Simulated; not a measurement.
Data sheet: Ta₂SiN (DFT)

Ta₂SiN:
```yaml
crystal:
  lattice:
    - [3.19220, 0.00000, 0.00000]
    - [-1.59610, 2.76452, 0.00000]
    - [0.00000, 0.00000, 12.08006]
  atoms:
    - { symbol: Si, position: [0.33333, 0.66667, 0.75000] }
    - { symbol: Si, position: [0.66667, 0.33333, 0.25000] }
    - { symbol: Ta, position: [0.33333, 0.66667, 0.09488] }
    - { symbol: Ta, position: [0.66667, 0.33333, 0.59488] }
    - { symbol: Ta, position: [0.66667, 0.33333, 0.90512] }
    - { symbol: Ta, position: [0.33333, 0.66667, 0.40512] }
    - { symbol: N, position: [0.00000, 0.00000, 0.00000] }
    - { symbol: N, position: [0.00000, 0.00000, 0.50000] }
```

Space group P6_3/mmc (No. 194); conventional cell a = 3.192 Å, b = 3.192 Å, c = 12.080 Å, α = 90.00°, β = 90.00°, γ = 120.00°.

Method: DFT-PBEsol with PAW potentials. Geometry: relaxed at this level of theory. Other levels are named where they apply.

Cell and energy:

```json
{
 "volume_per_atom": "13.33 Å³",
 "density": "12.59 g/cm³",
 "Formation energy from the elements (no fitted shifts)": "-0.71 eV/atom"
}
```

Electronic structure:

```json
{
 "electronic_character": "metallic (no gap)",
 "Density of states at the Fermi level": "0.36 states/eV per atom (mean over ±0.08 eV)"
}
```

Mechanics:

```json
{
  "Elastic constants (relaxed ions, GPa)": "C11 = 292, C12 = 199, C13 = 214, C33 = 362, C44 = 185",
  "mechanical_stability": "stable (all eigenvalues of C positive)",
  "hill_bulk_and_shear_moduli": "242 and 87.7 GPa",
  "Young's modulus": "235 GPa",
  "Poisson's ratio": "0.34",
  "debye_temperature_from_the_elastic_constants": "372 K"
}
```

The start of the workflow was typed in or built on a structure type; neither database checked (COD, Materials Project) lists it. Its standing as an ambient phase is unchecked. The cell was relaxed with PBEsol under the symmetry of its start; whether a distortion lowers the energy is not shown. The run is not spin-polarised. As this level gives no gap, shear constants depend on the k-mesh and smearing (Fermi–Dirac, 0.1 eV here). On the denser mesh and wider smearing of the elastic run this cell carries a stress of 0.4 GPa. The references are the lowest solids computed at this level, not always the standard phases (solids in place of the gases). Spin–orbit coupling is left out wherever it is not named.

Potentials: the earlier of the program's two PAW sets. The files were generated under PBE; for other functionals the program regenerates the frozen cores, and for LDA and PBEsol the local potential too.
